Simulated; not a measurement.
In plane-wave PAW PBE, YSi₂Ru₂ in the tetragonal phase (I4/mmm; Y on 2a, Ru on 4d, Si on 4e) relaxes to a = 4.179 Å, c = 9.592 Å. Against the elements it lies at -0.90 eV/atom, with no fitted shifts.

Electronic character: metallic (no gap).

The bulk modulus is 148 GPa.

The workflow started from an entry of the Crystallography Open Database (COD). Whether it is the stable phase at ambient conditions was not checked. Symmetry was held in the PBE relaxation; whether a distortion lowers the energy is not shown. The run is not spin-polarised. The references are the lowest solids computed at this level, not always the standard phases. Spin–orbit coupling is left out wherever it is not named.

Potentials: the later of the program's two PAW sets.
